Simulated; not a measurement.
In PBE in a plane-wave PAW code, FeTe2 in the orthorhombic phase (Pnnm; Fe on 2a, Te on 4g) relaxes to a = 5.257 Å, b = 6.257 Å, c = 3.896 Å. Fe has 6 nearest neighbours from 2.56 Å (octahedral). Its formation energy from the elements is -170 meV/atom, with no fitted shifts.

The Kohn–Sham gap is 0.07 eV (indirect). The hole mass is 0.26, 0.49, 0.80 mₑ (principal values). The magnetic state found is non-magnetic (starting moments vanished).

The bulk modulus is 94.7 GPa.

The workflow started from an entry of the Crystallography Open Database (COD). Whether it is the stable phase at ambient conditions was not checked. The cell was relaxed with PBE under the symmetry of its start; its stability against distortions is not shown here. The workflow began spin-polarised and lost its moments. The references are the lowest solids computed at this level, not always the standard phases. Scalar-relativistic: spin–orbit coupling is off unless named, which matters more the heavier the elements.

Potentials: the later of the program's two PAW sets.
